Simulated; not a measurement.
Input:

Input:
```yaml
crystal:
  lattice:
    - [3.4695906405, 0.0, 0.0]
    - [-1.7347953202, 3.0047536354, 0.0]
    - [0.0, 0.0, 11.2624244579]
  atoms:
    - { symbol: Tl, position: [0.0, 0.0, 0.0] }
    - { symbol: Tl, position: [0.0, 0.0, 0.5] }
    - { symbol: Tl, position: [0.3333333333, 0.6666666667, 0.25] }
    - { symbol: Tl, position: [0.6666666667, 0.3333333333, 0.75] }
kpoints:
  mp_grid: { grid: [14, 14, 4] }
basis: { xc_grid: 2 }
hamiltonian:
  xc: pbe
  dispersion: d3bj
  pseudopotentials: { kind: paw }
scf:
  occupations: { method: gaussian, width: 0.1 }
relax:
  f_tol: 0.01
  max_steps: 60
  cell: { stress_tol: 0.008 }
output: { eigenvalues: true }
```

Output (shortened):

```
Pseudopotential: Tl, paw, valence charge 13
Functional definition: PBE
Crystal: 4 atoms, lattice volume = 117.414 Å³
Basis set: ecut = 420 eV, 2287 PW (Γ), exchange–correlation on 48×48×160 points (8 copies of the dense FFT grid, shifted against one another)
Bands: 32, of which v1, the nominal top of the filled ones, is band 26 counted from 1 (25 counted from 0)
Symmetry: 24 space group operations
Space group: P63/mmc (ITA 194), of the structure as read, at distance tolerance 4.9e-5 Å
k-points: 72 of 784
SCF iter   1: F=—  HF=-45777.839466 eV  |F-HF|=—  |Δ(HF+E_count)|=         —  Δρ=8.29e-4  dr2=1.69e-3  ethr=1.77e-3  ⟨swp⟩=6.2  Hψ=9800  notcnv=0  defer=2
preconditioner: auto → Kerker (q_TF=auto, 2.382 Å⁻¹)
SCF iter   2: F=—  HF=-45777.836401 eV  |F-HF|=—  |Δ(HF+E_count)|=   3.06e-3  Δρ=5.63e-4  dr2=8.94e-4  ethr=3.25e-6  ⟨swp⟩=2.0  Hψ=4076  notcnv=0  defer=3
SCF iter   3: F=—  HF=-45777.836317 eV  |F-HF|=—  |Δ(HF+E_count)|=   8.45e-5  Δρ=1.37e-4  dr2=8.05e-5  ethr=1.72e-6  ⟨swp⟩=1.9  Hψ=2379  notcnv=0  defer=3
SCF iter   4: F=—  HF=-45777.836302 eV  |F-HF|=—  |Δ(HF+E_count)|=   1.43e-5  Δρ=6.13e-5  dr2=4.65e-6  ethr=1.55e-7  ⟨swp⟩=2.0  Hψ=2498  notcnv=0  defer=3
SCF iter   5: F=—  HF=-45777.836303 eV  |F-HF|=—  |Δ(HF+E_count)|=   5.71e-7  Δρ=1.06e-5  dr2=2.21e-7  ethr=8.94e-9  ⟨swp⟩=2.5  Hψ=3374  notcnv=0  defer=3
SCF iter   6: F=-45777.836303 eV  HF=-45777.836303 eV  |F-HF|=4.00e-10  |Δ(HF+E_count)|=   1.06e-8  Δρ=4.05e-6  dr2=2.49e-8  ethr=1.92e-10  ⟨swp⟩=6.6  Hψ=8569  notcnv=0
SCF 1 converged in 6 iterations: F = -45777.836303 eV  dr2 = 2.49e-8
relax step   1: F+E_penalty+E_count = -45777.83630300 eV  Δ(F+E_penalty+E_count) = +0.000e0 eV  max|allowed force component| = 1.041e-17 eV/Å  Δτ_max = 0.0000 Å  P = +0.028 GPa  Ω = 117.414 Å³  (6 SCF iters, dr2 threshold 1.00e-7 eV, accepted)
Crystal: 4 atoms, lattice volume = 117.501 Å³
Basis set: ecut = 420 eV, 2311 PW (Γ), exchange–correlation on 48×48×160 points (8 copies of the dense FFT grid, shifted against one another)
iter 1 solved again at ethr=1.18e-9 eV; its pass at ethr=3.10e-3 eV (dr2=6.11e-7 eV) is discarded
SCF iter   1: F=—  HF=-45777.836291 eV  |F-HF|=—  |Δ(HF+E_count)|=         —  Δρ=1.77e-5  dr2=5.57e-7  ethr=1.18e-9  ⟨swp⟩=3.3  Hψ=12709  notcnv=0
preconditioner: auto → Kerker (q_TF=auto, 2.382 Å⁻¹)
SCF iter   2: F=—  HF=-45777.836289 eV  |F-HF|=—  |Δ(HF+E_count)|=   1.85e-6  Δρ=1.06e-5  dr2=1.86e-7  ethr=1.07e-9  ⟨swp⟩=2.0  Hψ=4039  notcnv=0
SCF iter   3: F=—  HF=-45777.836289 eV  |F-HF|=—  |Δ(HF+E_count)|=   3.78e-8  Δρ=2.89e-6  dr2=1.02e-8  ethr=3.57e-10  ⟨swp⟩=3.0  Hψ=4199  notcnv=0
SCF iter   4: F=-45777.836289 eV  HF=-45777.836289 eV  |F-HF|=1.09e-10  |Δ(HF+E_count)|=   1.25e-9  Δρ=4.21e-7  dr2=1.98e-10  ethr=8.14e-12  ⟨swp⟩=4.0  Hψ=6742  notcnv=0
SCF 2 converged in 4 iterations: F = -45777.836289 eV  dr2 = 1.98e-10
relax step   2: F+E_penalty+E_count = -45777.83628934 eV  Δ(F+E_penalty+E_count) = +1.366e-5 eV  max|allowed force component| = 1.099e-17 eV/Å  Δτ_max = 0.0000 Å  P = +0.004 GPa  Ω = 117.501 Å³  energy of the carried Pulay correction = -2.459e-5 eV  (4 SCF …
Crystal: 4 atoms, lattice volume = 117.525 Å³
iter 1 solved again at ethr=1.13e-9 eV; its pass at ethr=3.10e-3 eV (dr2=5.85e-7 eV) is discarded
SCF iter   1: F=—  HF=-45777.836287 eV  |F-HF|=—  |Δ(HF+E_count)|=         —  Δρ=6.66e-6  dr2=8.01e-8  ethr=1.13e-9  ⟨swp⟩=3.0  Hψ=12686  notcnv=0
preconditioner: auto → Kerker (q_TF=auto, 2.382 Å⁻¹)
SCF iter   2: F=—  HF=-45777.836285 eV  |F-HF|=—  |Δ(HF+E_count)|=   1.77e-6  Δρ=4.43e-6  dr2=3.67e-8  ethr=1.54e-10  ⟨swp⟩=1.1  Hψ=2412  notcnv=0
SCF iter   3: F=—  HF=-45777.836285 eV  |F-HF|=—  |Δ(HF+E_count)|=   3.00e-9  Δρ=9.02e-7  dr2=1.82e-9  ethr=7.05e-11  ⟨swp⟩=2.3  Hψ=4201  notcnv=0
SCF iter   4: F=-45777.836285 eV  HF=-45777.836285 eV  |F-HF|=1.46e-11  |Δ(HF+E_count)|=  3.64e-11  Δρ=2.17e-7  dr2=5.78e-11  ethr=1.05e-12  ⟨swp⟩=4.0  Hψ=8164  notcnv=0
SCF 3 converged in 4 iterations: F = -45777.836285 eV  dr2 = 5.78e-11
relax step   3: F+E_penalty+E_count = -45777.83628498 eV  Δ(F+E_penalty+E_count) = +4.365e-6 eV  max|allowed force component| = 2.024e-18 eV/Å  Δτ_max = 0.0000 Å  P = -0.003 GPa  Ω = 117.525 Å³  energy of the carried Pulay correction = -3.134e-5 eV  (4 SCF …
Crystal: 4 atoms, lattice volume = 117.532 Å³
iter 1 solved again at ethr=3.25e-9 eV; its pass at ethr=3.10e-3 eV (dr2=1.69e-6 eV) is discarded
SCF iter   1: F=—  HF=-45777.836287 eV  |F-HF|=—  |Δ(HF+E_count)|=         —  Δρ=8.69e-6  dr2=1.38e-7  ethr=3.25e-9  ⟨swp⟩=3.0  Hψ=12654  notcnv=0
preconditioner: auto → Kerker (q_TF=auto, 2.382 Å⁻¹)
SCF iter   2: F=—  HF=-45777.836285 eV  |F-HF|=—  |Δ(HF+E_count)|=   1.79e-6  Δρ=6.10e-6  dr2=7.39e-8  ethr=2.65e-10  ⟨swp⟩=1.0  Hψ=2304  notcnv=0
SCF iter   3: F=—  HF=-45777.836285 eV  |F-HF|=—  |Δ(HF+E_count)|=   2.79e-9  Δρ=7.50e-7  dr2=4.51e-10  ethr=1.42e-10  ⟨swp⟩=2.3  Hψ=2984  notcnv=0
SCF iter   4: F=—  HF=-45777.836285 eV  |F-HF|=—  |Δ(HF+E_count)|=  2.26e-10  Δρ=2.06e-7  dr2=3.22e-11  ethr=1.00e-12  ⟨swp⟩=2.4  Hψ=3919  notcnv=0
SCF iter   5: F=—  HF=-45777.836285 eV  |F-HF|=—  |Δ(HF+E_count)|=  2.91e-11  Δρ=3.81e-8  dr2=2.39e-12  ethr=1.00e-12  ⟨swp⟩=1.0  Hψ=2304  notcnv=0
SCF iter   6: F=-45777.836285 eV  HF=-45777.836285 eV  |F-HF|=0.00e0  |Δ(HF+E_count)|=  7.28e-12  Δρ=1.28e-8  dr2=3.22e-13  ethr=1.00e-12  ⟨swp⟩=4.0  Hψ=8233  notcnv=0
SCF 4 converged in 6 iterations: F = -45777.836285 eV  dr2 = 3.22e-13
relax step   4: F+E_penalty+E_count = -45777.83628518 eV  Δ(F+E_penalty+E_count) = -2.000e-7 eV  max|allowed force component| = 2.082e-17 eV/Å  Δτ_max = 0.0000 Å  P = -0.004 GPa  Ω = 117.532 Å³  energy of the carried Pulay correction = -3.324e-5 eV  (6 SCF iters, accepted)
Crystal: 4 atoms, lattice volume = 117.532 Å³
iter 1 solved again at ethr=4.20e-9 eV; its pass at ethr=3.10e-3 eV (dr2=2.19e-6 eV) is discarded
SCF iter   1: F=—  HF=-45777.836326 eV  |F-HF|=—  |Δ(HF+E_count)|=         —  Δρ=3.93e-6  dr2=1.71e-9  ethr=4.20e-9  ⟨swp⟩=3.4  Hψ=16627  notcnv=0
preconditioner: auto → Kerker (q_TF=auto, 2.382 Å⁻¹)
SCF iter   2: F=—  HF=-45777.836325 eV  |F-HF|=—  |Δ(HF+E_count)|=   1.66e-6  Δρ=1.95e-6  dr2=3.21e-10  ethr=3.29e-12  ⟨swp⟩=2.0  Hψ=4199  notcnv=0
SCF iter   3: F=—  HF=-45777.836325 eV  |F-HF|=—  |Δ(HF+E_count)|=   2.45e-8  Δρ=3.99e-7  dr2=1.74e-11  ethr=1.00e-12  ⟨swp⟩=2.8  Hψ=4031  notcnv=0
SCF iter   4: F=-45777.836325 eV  HF=-45777.836325 eV  |F-HF|=7.28e-12  |Δ(HF+E_count)|=  8.80e-10  Δρ=2.80e-8  dr2=3.25e-13  ethr=1.00e-12  ⟨swp⟩=4.3  Hψ=9283  notcnv=0
SCF 5 converged in 4 iterations: F = -45777.836325 eV  dr2 = 3.25e-13
relax step   5: F+E_penalty+E_count = -45777.83632460 eV  Δ(F+E_penalty+E_count) = -3.943e-5 eV  max|allowed force component| = 1.735e-17 eV/Å  Δτ_max = 0.0000 Å  P = -0.004 GPa  Ω = 117.532 Å³  stress off target by 5.69e-3 GPa  SCF on the basis re-selected …
basis re-selected at this cell: Δ(F+E_penalty+E_count) = -3.943e-5 eV, ΔP = +0.000 GPa vs the last step
the relaxation is at rest under the 24 symmetry operations that the run kept from its start: a minimum is not shown …
SCF converged after 4 iterations
Stability not checked: this state was not tested for a lower state beside it, because too few of the mixer's solves of this state at the end of the SCF gave a …
Free energy (F): -45777.836325 eV
Harris-Foulkes:  -45777.836325 eV  (|F-HF|=7.28e-12)
Internal energy: -45777.825057 eV  (E = F + TS)
E sigma→0 (E₀):  -45777.830691 eV
Entropy (-TS):   -0.011268 eV (-2.817 meV/atom)
Fermi energy:    10.005856 eV
--- Per-component energies (eV) ---
  E_band       = 13.627818
  E_kinetic    = 1334.703093
  E_local      = -3559.339671  (includes V_loc(G=0)·N_el)
  E_nonlocal   = 1268.528011
  E_hartree    = 1314.693623
  E_xc         = -923.030578
  E_vxc        = -568.732363  (∫ρ·V_xc dr)
  E_paw        = -40656.584520  (= ΣΔE_a)
  E_vpaw       = -1090.918595  (= ΣTr[D̂ρ^β])
  E_aug_tail   = 0.000136  (compensation charges beyond the density's cutoff)
  E_ewald      = -4555.461651
  E_disp       = -1.333499  (pairwise vdW)
  E_smearing   = -0.011268  (= −TS)
  E_closure    = 0.000000  (closes the sum)
  Σ components = -45777.836325   (vs F -45777.836325, Δ=0.00e0)
  [band-id]    e_kinetic+e_local+e_nonlocal+2·e_hartree+e_vxc+e_vpaw+e_augmentation_tail = 13.627856   (vs E_band 13.627818, Δ=3.76e-5)
--- Forces (eV/Å), atoms counted from 1 ---
  atom   1  Tl     0.00000000     0.00000000     0.00000000
  atom   2  Tl     0.00000000     0.00000000     0.00000000
  atom   3  Tl     0.00000000     0.00000000     0.00000000
  atom   4  Tl     0.00000000     0.00000000     0.00000000
  max |Σ_I F_I| component: 2.31e-18 eV/Å
--- Stress (GPa, compression-positive) ---
       -0.005687       0.000000       0.000000
        0.000000      -0.005687       0.000000
        0.000000       0.000000      -0.001268
  P = ⅓ Tr σ = -0.0042 GPa (-0.042 kbar)
--- Band table (eV; the first three rows and the last of 72) ---
  k-point 0: bands = ["-1.7339", "-1.6288", "-1.6108", "-1.5568", "-1.5568", "-1.5456", "-1.5363", "-1.5363", "-1.4913", "-1.4913", "-1.4757", "-1.4757", "-1.3452", "-1.3452", "-1.2315", "-1.2315", "-1.1950", "-1.1950", "-1.0712", "-1.0712", "0.1741", …
  k-point 1: bands = ["-1.7247", "-1.6620", "-1.5827", "-1.5488", "-1.5488", "-1.5481", "-1.5307", "-1.5307", "-1.5008", "-1.5008", "-1.4871", "-1.4871", "-1.3306", "-1.3306", "-1.2612", "-1.2612", "-1.1607", "-1.1607", "-1.0831", "-1.0831", "0.2562", …
  k-point 2: bands = ["-1.6989", "-1.6989", "-1.5590", "-1.5590", "-1.5299", "-1.5299", "-1.5299", "-1.5299", "-1.5071", "-1.5071", "-1.5071", "-1.5071", "-1.2987", "-1.2987", "-1.2987", "-1.2987", "-1.1158", "-1.1158", "-1.1158", "-1.1158", "0.5069", …
  k-point 71: bands = ["-1.7174", "-1.7174", "-1.6053", "-1.6053", "-1.5019", "-1.5019", "-1.4681", "-1.4681", "-1.3779", "-1.3779", "-1.3489", "-1.3489", "-1.2783", "-1.2783", "-1.2302", "-1.2302", "-1.1035", "-1.1035", "-1.0597", "-1.0597", "5.4486", …
--- Relaxed structure (4 steps of the walk, 4 accepted, 1 SCFs on fresh bases) ---
  F+E_penalty+E_count = -45777.83632460 eV   max|allowed force component| = 1.735e-17 eV/Å   (the final SCF, on the basis selected at the relaxed cell)
  cell:  # Å, volume = 117.5318 Å³
    - [3.469415923498076, -2.8866120531984243e-11, 0.0]
    - [-1.7347079617240393, 3.004602326058015, 0.0]
    - [0.0, 0.0, 11.274884842557489]
  atoms:
    - { symbol: Tl, position: [0.0, 0.0, 0.0] }
    - { symbol: Tl, position: [0.0, 0.0, 0.5000000000000001] }
    - { symbol: Tl, position: [0.3333333333333334, 0.6666666666666669, 0.25000000000000006] }
    - { symbol: Tl, position: [0.6666666666666669, 0.33333333333333337, 0.7500000000000002] }
```

Cost: about 50 core-seconds (a rough figure) on shared cores.

Space group P6_3/mmc (dhcp (α-La type)). The first step of the workflow began from a Materials Project structure, measured or hypothetical. Its sites differ from those of the usual phase in this space group: another stacking or structure type. Symmetry was held in the PBE+D3(BJ) relaxation; whether a distortion lowers the energy is not shown. The pairwise dispersion correction was not fitted to metals. Spin–orbit coupling is left out wherever it is not named.

Potentials: the later of the program's two PAW sets.

The program is a plane-wave DFT code.
